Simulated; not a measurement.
HfO₂:
Space group Pnma (No. 62); a = 5.5270 Å, b = 3.2938 Å, c = 6.4530 Å, α = 90.00°, β = 90.00°, γ = 90.00°

```csv
atom,site,symmetry,x,y,z
Hf,4c,.m.,0.2532,0.2500,0.3887
O,4c,.m.,0.0236,0.2500,0.6606
O,4c,.m.,0.1403,0.2500,0.0746
```

Relaxed with PBEsol.

Q: Which orbitals make up the states near the band edges at the PBEsol level (PAW)?

A: Top 1 eV of the valence band: O 2p 92 %, Hf 5d 5 %. Bottom 1 eV of the conduction band: Hf 5d 81 %, O 2s 9 %, O 2p 6 %. Projections are on Löwdin-orthogonalised atomic valence shells; empty p or d shells of many metals are not among them.

Q: Tabulate the density of states.

A: States/eV per cell of 12 atoms, in 0.25 eV bins, energy from the valence-band maximum.

```csv
E (eV),total,O 2p,Hf 5d,O 2s
-7.85,0.00,0.00,0.00,0.00
-7.60,0.00,0.00,0.00,0.00
-7.35,0.00,0.00,0.00,0.00
-7.10,0.00,0.00,0.00,0.00
-6.85,0.00,0.00,0.00,0.00
-6.60,0.00,0.00,0.00,0.00
-6.35,0.01,0.01,0.00,0.00
-6.10,2.23,1.48,0.57,0.02
-5.85,3.96,2.67,0.99,0.05
-5.60,7.52,5.12,1.83,0.12
-5.35,7.48,5.18,1.70,0.13
-5.10,7.17,5.03,1.66,0.11
-4.85,5.69,4.06,1.25,0.09
-4.60,8.91,6.49,1.87,0.11
-4.35,7.87,5.80,1.59,0.11
-4.10,9.41,6.97,1.83,0.17
-3.85,4.29,3.25,0.77,0.07
-3.60,7.31,5.69,1.23,0.09
-3.35,8.65,6.79,1.43,0.11
-3.10,8.13,6.36,1.34,0.12
-2.85,7.22,5.82,0.97,0.12
-2.60,6.28,5.15,0.73,0.12
-2.35,7.60,6.26,0.94,0.11
-2.10,10.18,8.51,1.21,0.12
-1.85,9.84,8.40,1.05,0.08
-1.60,11.84,10.16,1.27,0.10
-1.35,11.02,9.53,1.13,0.08
-1.10,8.96,7.92,0.76,0.06
-0.85,11.94,10.78,0.84,0.05
-0.60,8.92,8.24,0.46,0.03
-0.35,7.33,6.95,0.21,0.02
-0.10,2.26,2.17,0.04,0.00
0.15,0.00,0.00,0.00,0.00
0.40,0.00,0.00,0.00,0.00
0.65,0.00,0.00,0.00,0.00
0.90,0.00,0.00,0.00,0.00
1.15,0.00,0.00,0.00,0.00
1.40,0.00,0.00,0.00,0.00
1.65,0.00,0.00,0.00,0.00
1.90,0.00,0.00,0.00,0.00
2.15,0.00,0.00,0.00,0.00
2.40,0.00,0.00,0.00,0.00
2.65,0.00,0.00,0.00,0.00
2.90,0.00,0.00,0.00,0.00
3.15,0.00,0.00,0.00,0.00
3.40,0.15,0.01,0.12,0.02
3.65,0.40,0.02,0.32,0.04
3.90,0.62,0.04,0.51,0.06
4.15,0.94,0.06,0.77,0.09
4.40,2.01,0.15,1.61,0.17
4.65,3.53,0.28,2.82,0.28
4.90,4.13,0.33,3.32,0.33
5.15,6.16,0.45,4.95,0.50
5.40,7.69,0.57,6.17,0.57
5.65,7.02,0.60,5.61,0.44
5.90,6.97,0.67,5.57,0.40
6.15,7.98,1.01,6.16,0.40
6.40,9.72,1.37,7.45,0.42
6.65,7.41,0.99,5.69,0.36
6.90,10.00,1.59,7.48,0.42
7.15,11.34,1.97,8.32,0.50
7.40,7.55,1.47,5.42,0.32
7.65,10.71,2.07,7.77,0.41
7.90,11.93,2.40,8.58,0.42
8.15,10.74,2.26,7.56,0.35
```

The workflow started from a Materials Project entry (that database holds measured and hypothetical structures alike); the Crystallography Open Database copy checked does not list it. It is not the phase usual at ambient conditions (space group No. 14, 29). The PBEsol relaxation kept the symmetry of its start; its stability against distortions is not shown here. The run is not spin-polarised. Scalar-relativistic: spin–orbit coupling is off unless named, which matters more the heavier the elements.

Potentials: the later of the program's two PAW sets.
